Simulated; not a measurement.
Nb (bcc (W type)), relaxed with PBEsol (plane waves, PAW): a = 3.270 Å, b = 3.270 Å, c = 3.270 Å, α = 90.00°, β = 90.00°, γ = 90.00°.

```
Quantity              Value
--------------------  -----
B₀ by P(V) fit (GPa)    181
K_Hill (GPa)            183
G_Hill (GPa)           28.2
Θ_D (K)                 233
```

Problem. The same phase is relaxed and computed with r²SCAN in the same code. What are the cell and these values now?

Solution. a = b = c = 3.3024 Å, α = β = γ = 90.00°.

B₀ by P(V) fit (GPa): 172
K_Hill (GPa): 175
G_Hill (GPa): 23.7
Θ_D (K): 215

All cells were relaxed under the symmetry of their starts (and spin orders); stability against distortions was not tested throughout. Named crystals with no word on spin ran without spin polarisation. Scalar-relativistic: spin–orbit coupling is off unless named, which matters more the heavier the elements.

Potentials: the earlier of the program's two PAW sets. The files were generated under PBE; for other functionals the program regenerates the frozen cores, and for LDA and PBEsol the local potential too.

The program is a plane-wave DFT code.
